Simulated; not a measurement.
La2In:
```yaml
crystal:
  lattice:
    - [5.65742, 0.00000, 0.00000]
    - [-2.82871, 4.89947, 0.00000]
    - [0.00000, 0.00000, 7.16452]
  atoms:
    - { symbol: La, position: [0.00000, 0.00000, 0.00000] }
    - { symbol: La, position: [0.00000, 0.00000, 0.50000] }
    - { symbol: La, position: [0.66667, 0.33333, 0.25000] }
    - { symbol: La, position: [0.33333, 0.66667, 0.75000] }
    - { symbol: In, position: [0.33333, 0.66667, 0.25000] }
    - { symbol: In, position: [0.66667, 0.33333, 0.75000] }
```

Relaxed with r²SCAN. The run started spin-polarised and ended ferromagnetic, with 1.87 μB per cell.

Problem. Which orbitals make up the states near the Fermi level in r²SCAN (plane waves, PAW)?

Solution. Within 0.5 eV of the Fermi level: La 5d 69 %, In 5p 16 %, La 4f 8 %. Projections are on Löwdin-orthogonalised atomic valence shells; empty p or d shells of many metals are not among them.

Problem. Tabulate the density of states.

Solution. States/eV per cell of 6 atoms, in 0.25 eV bins, energy from the Fermi level.

| E (eV) | total | La 5d | La 4f | In 5p |
|---|---|---|---|---|
| -7.85 | 0.00 | 0.00 | 0.00 | 0.00 |
| -7.60 | 0.00 | 0.00 | 0.00 | 0.00 |
| -7.35 | 0.00 | 0.00 | 0.00 | 0.00 |
| -7.10 | 0.00 | 0.00 | 0.00 | 0.00 |
| -6.85 | 0.00 | 0.00 | 0.00 | 0.00 |
| -6.60 | 0.00 | 0.00 | 0.00 | 0.00 |
| -6.35 | 0.00 | 0.00 | 0.00 | 0.00 |
| -6.10 | 0.34 | 0.00 | 0.00 | 0.00 |
| -5.85 | 0.70 | 0.02 | 0.00 | 0.01 |
| -5.60 | 1.24 | 0.08 | 0.01 | 0.02 |
| -5.35 | 3.40 | 0.75 | 0.02 | 0.04 |
| -5.10 | 8.51 | 2.44 | 0.07 | 0.07 |
| -4.85 | 1.80 | 0.51 | 0.02 | 0.01 |
| -4.60 | 0.00 | 0.00 | 0.00 | 0.00 |
| -4.35 | 0.00 | 0.00 | 0.00 | 0.00 |
| -4.10 | 0.00 | 0.00 | 0.00 | 0.00 |
| -3.85 | 0.00 | 0.00 | 0.00 | 0.00 |
| -3.60 | 0.00 | 0.00 | 0.00 | 0.00 |
| -3.35 | 0.00 | 0.00 | 0.00 | 0.00 |
| -3.10 | 0.00 | 0.00 | 0.00 | 0.00 |
| -2.85 | 0.00 | 0.00 | 0.00 | 0.00 |
| -2.60 | 0.09 | 0.03 | 0.00 | 0.03 |
| -2.35 | 1.63 | 0.59 | 0.01 | 0.51 |
| -2.10 | 4.97 | 2.16 | 0.04 | 1.60 |
| -1.85 | 5.94 | 2.61 | 0.07 | 2.01 |
| -1.60 | 3.82 | 1.94 | 0.07 | 1.21 |
| -1.35 | 5.12 | 2.82 | 0.13 | 1.59 |
| -1.10 | 8.03 | 4.73 | 0.27 | 2.32 |
| -0.85 | 7.20 | 3.98 | 0.25 | 2.32 |
| -0.60 | 7.02 | 3.69 | 0.30 | 2.43 |
| -0.35 | 5.46 | 3.23 | 0.33 | 1.50 |
| -0.10 | 7.50 | 5.40 | 0.52 | 1.12 |
| 0.15 | 6.03 | 4.41 | 0.54 | 0.72 |
| 0.40 | 6.11 | 4.50 | 0.68 | 0.53 |
| 0.65 | 7.36 | 5.47 | 0.97 | 0.48 |
| 0.90 | 8.59 | 5.62 | 1.85 | 0.60 |
| 1.15 | 5.40 | 2.74 | 1.98 | 0.35 |
| 1.40 | 10.37 | 4.26 | 5.21 | 0.35 |
| 1.65 | 19.60 | 4.43 | 13.98 | 0.36 |

Space group P6_3/mmc. The first step of the workflow began from a Materials Project structure, measured or hypothetical; the Crystallography Open Database copy checked does not list it. With La and In taken as one species the cell has the higher symmetry P6/mmm, so it may be an ordered model of a mixed-site phase. Whether it is the stable phase at ambient conditions was not checked. Symmetry was held in the r²SCAN relaxation; whether a distortion lowers the energy is not shown. Magnetic state: ferromagnetic, chosen from 2 collinear starts compared on coarse meshes (ties went to the first, and starts can fall back to one state), not a proven ground state. Other orbital occupations within this spin state were not tried. Spin–orbit coupling is left out wherever it is not named.

Potentials: the later of the program's two PAW sets.
